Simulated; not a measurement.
## From formation energies to a reaction energy: NaCu2H3

These are results of DFT PBE, scalar-relativistic, plane waves, PAW, not measurements. Settings: cutoff 420 eV, Γ-centred meshes spaced at most about 0.3 Å⁻¹, and about 0.25 Å⁻¹ or finer for metals (2π included), Gaussian smearing. No spin polarisation.

Formation energies are uncorrected and refer to the elements' standard structures at the same level (H₂ as a molecule).

These are static total energies at zero pressure. With hydrogen, zero-point motion can shift formation energies by some tens of meV/atom.

A trial structure of NaCu2H3 (reached from: TmB2Ru3 type (P6/mmm); relaxed: space group P6/mmm (No. 191), a = 4.836 Å, c = 2.693 Å) has a formation energy of 0.237 eV/atom. At its composition the lowest mixture among the elements and 3 reference phases computed alike (others may be missing) consists of these:

```tsv
phase	source	ΔE_f (eV/atom)
Cu (solid)	element	0.000
H2 (gas)	element	0.000
NaH (Fm-3m)	COD	-0.196
```

Q: Write the balanced decomposition and find its energy per atom, per formula unit and per mole of formula units.

A: Balancing Na, Cu and H gives NaCu2H3 → 2 Cu + H2 + NaH. The left side holds 6 atoms, and the products take 2/6 (Cu), 2/6 (H2) and 2/6 (NaH) of them. The mixture therefore lies at 2/6 × (0.000) + 2/6 × (0.000) + 2/6 × (-0.196) = -0.065 eV/atom. The reaction energy is -0.065 − (0.237) = -0.302 eV/atom. Times 6 atoms that is -1.812 eV per NaCu2H3, and times 96.485 it is -175 kJ per mole of NaCu2H3. Decomposition is downhill, so the trial structure is unstable against this mixture. Entropy of the gas would favour the products further at finite temperature.
